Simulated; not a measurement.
AlPt:
```cif
data_AlPt
_chemical_formula_sum 'Pt1 Al1'
_space_group_name_H-M_alt 'P 1'
_space_group_IT_number 1
_cell_length_a 3.59256
_cell_length_b 3.59256
_cell_length_c 3.59256
_cell_angle_alpha 60.000
_cell_angle_beta 60.000
_cell_angle_gamma 60.000
loop_
_space_group_symop_operation_xyz
  'x, y, z'
loop_
_atom_site_label
_atom_site_type_symbol
_atom_site_fract_x
_atom_site_fract_y
_atom_site_fract_z
_atom_site_occupancy
Pt1 Pt 0.00000 0.00000 0.00000 1
Al1 Al 0.50000 0.50000 0.50000 1
```

Relaxed with PBEsol.

**Question.** Decompose the optical modes at the zone centre into irreducible representations, and say which are infrared and Raman allowed.

**Answer.** Point group m-3m: Γ_opt = T1u. Infrared: T1u. Raman: none.

**Question.** Assign frequencies (DFPT, plane-wave PAW PBEsol).

**Answer.** T1u 223 cm⁻¹.

Space group Fm-3m (rock salt). The start of the workflow was typed in or built on a structure type; neither database checked (COD, Materials Project) lists it. Its standing as an ambient phase is unchecked. The PBEsol relaxation kept the symmetry of its start; of distortions, only those at the zone centre were tested. No spin polarisation was allowed. As this level gives no gap, phonon frequencies hold no LO–TO term and depend on the k-mesh and smearing (Fermi–Dirac, 0.1 eV here). Spin–orbit coupling is left out wherever it is not named.

Potentials: the earlier of the program's two PAW sets. The files were generated under PBE; for other functionals the program regenerates the frozen cores, and for LDA and PBEsol the local potential too.
